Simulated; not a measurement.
A starting guess for Os:

```
CELL_PARAMETERS angstrom
      0.00000     2.81576     2.81576
      2.81576     0.00000     2.81576
      2.81576     2.81576     0.00000
ATOMIC_POSITIONS crystal
  Os 0.00000 0.00000 0.00000
  Os 0.25000 0.25000 0.25000
```

Task: What pressure does r²SCAN in a plane-wave PAW code find here?

Result: -11.7 GPa.

Task: Cell and atoms are relaxed under the start's symmetry. What changes?

Result: The volume shrinks by 5.9 % and the energy changes by -51 meV/atom; space group Fd-3m. Structure at the end of this first relaxation, on a coarse k-mesh:
```
CELL_PARAMETERS angstrom
      0.00000     2.75940     2.75940
      2.75940     0.00000     2.75940
      2.75940     2.75940     0.00000
ATOMIC_POSITIONS crystal
  Os 0.00000 0.00000 0.00000
  Os 0.25000 0.25000 0.25000
```

The start of the workflow was typed in or built on a structure type; neither database checked (COD, Materials Project) lists it. It is not the phase usual at ambient conditions (space group No. 194). Symmetry was held in the r²SCAN relaxation; its stability against distortions is not shown here. No spin polarisation was allowed. Scalar-relativistic: spin–orbit coupling is off unless named, which matters more the heavier the elements.

Potentials: the earlier of the program's two PAW sets. The files were generated under PBE; for other functionals the program regenerates the frozen cores, and for LDA and PBEsol the local potential too.
